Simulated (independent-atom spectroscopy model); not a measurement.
Tb₃GaCo₃: photoelectron survey

Material: Tb₃GaCo₃, density 9.055 g/cm³ (from a DFT-relaxed cell). Simulated without chemical shifts from Dirac-Slater cross sections, dipole angular factors and TPP-2M paths; analyser transmission is flat. The TPP-2M gap parameter is set to 0, which shortens the paths if the solid is an insulator. Listed are full shells bound by more than 14 eV, with kinetic energy above 150 eV and area above 1 % of the strongest (a doublet is listed only if both partners pass the cuts on binding and kinetic energy, and then whole if its stronger partner passes 1 %); Auger lines and the 2s levels of N, O and F are left out, and shallow levels are bands in real solids.

Input settings:

```yaml
task: "xps"
elements: ["Tb", "Ga", "Co"]
counts: [3, 1, 3]
density: 9.055   # g/cm^3
photon_energy: 1486.7   # eV
source_analyser_angle: 45   # deg
valence_electrons: 57
tpp_gap_parameter: 0.0   # eV
```

Conditions: photon energy 1486.7 eV, 45° between source and analyser.

Peaks as binding energy (eV) (assignment, relative intensity): 18.7 (Ga 3d, 2.3), 22.6 (Tb 5p3/2, 3.1), 28.7 (Tb 5p1/2, 1.5), 45.6 (Tb 5s, 1.6), 58.9 (Co 3p3/2, 7.5), 59.9 (Co 3p1/2, 3.9), 100.0 (Ga 3p3/2, 4.0), 101.0 (Co 3s, 4.4), 103.5 (Ga 3p1/2, 2.1), 150.5 (Tb 4d, 62.6), 159.5 (Ga 3s, 2.0), 284.1 (Tb 4p3/2, 20.5), 322.4 (Tb 4p1/2, 9.2), 396.0 (Tb 4s, 7.0), 778.1 (Co 2p3/2, 43.3), 793.2 (Co 2p1/2, 22.1), 925.1 (Co 2s, 13.6), 1116.4 (Ga 2p3/2, 16.5), 1143.2 (Ga 2p1/2, 8.1), 1241.1 (Tb 3d5/2, 100.0), 1276.9 (Tb 3d3/2, 64.9), 1299.0 (Ga 2s, 3.0).

Q: How do the shares of the listed intensity compare with the atomic fractions?

A: Tb: 67.1 % of the intensity, 42.9 % of the atoms; Co: 23.5 % of the intensity, 42.9 % of the atoms; Ga: 9.4 % of the intensity, 14.3 % of the atoms. Subshell cross sections and mean free paths differ from peak to peak.
